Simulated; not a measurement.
ZnO (NiAs type, P6_3/mmc) under volume change, r²SCAN in a plane-wave PAW code, shape and atoms relaxed at each volume.

```tsv
V (Å³/atom)	E − E(relaxed) (meV/atom)	P (GPa)	gap on the k-mesh (eV)
8.949	55.0	21.66	1.86
9.244	23.1	13.24	1.68
9.539	5.5	6.08	1.51
9.834	0.0	0.00	1.36
10.129	4.9	-5.18	1.21
10.424	18.6	-9.58	1.07
10.719	39.8	-13.32	0.94
```

### Question
What does a third-order Birch–Murnaghan fit give for V₀, B₀ and B′?

### Answer
V₀ = 9.83 Å³/atom, B₀ = 187 GPa, B′ = 4.4.

### Question
How does the gap respond to pressure near equilibrium?

### Answer
dE_g/d ln V ≈ -5.1 eV, so dE_g/dP = −(dE_g/d ln V)/B₀ ≈ 27 meV/GPa (for the gap sampled on this mesh).

The start of the workflow was typed in or built on a structure type; the Crystallography Open Database copy checked does not list it. It is not the phase usual at ambient conditions (space group No. 186). The r²SCAN relaxation kept the symmetry of its start; whether a distortion lowers the energy is not shown.

Potentials: the later of the program's two PAW sets.
